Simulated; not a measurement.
Level of theory: DFT, PBE, scalar-relativistic, no spin polarisation; plane waves to 600 eV with PAW datasets, Γ-centred 10×10×10 mesh, 0.05 eV Gaussian smearing. The datasets are the program's generated set soft_2.

A compound XS has these computed properties.

```json
{
 "Space group": "Pm-3m (No. 221)",
 "Conventional cell": "a = 3.713 Å, b = 3.713 Å, c = 3.713 Å, α = 90.00°, β = 90.00°, γ = 90.00°",
 "Volume": "25.59 Å³/atom",
 "Band gap": "zero (metallic)",
 "Density of states at the Fermi level": "1.1 states/(eV·atom)",
 "Bader charges": "X 1.39; S -1.39 e",
 "f electrons (orthogonalised atomic orbitals)": "X 0.51",
 "Formation energy from the elements (0 K, uncorrected)": "-1.69 eV/atom",
 "Bulk modulus (Birch–Murnaghan)": "69 GPa",
 "Pressure derivative B0′": "4.3"
}
```

Sites: X on 1a, S on 1b.

Q: Which element is X?
A. Pa
B. Ra
C. Ac
D. Fr

A: C. X is Ac, so the compound is AcS.

The start was a prototype's sites filled with these elements, not a measured cell.

For elements this heavy, spin–orbit coupling would shift levels and gaps; it isn't included here. The cell is a metal with an odd number of electrons, and spin polarisation wasn't tried.

Cost: 8 of the runs behind this (PBE single point; inputs of 2 atoms) took 6.2 to 40 s of wall time each (median 8.1 s), on 2 threads (processor not recorded). The program was a development build.
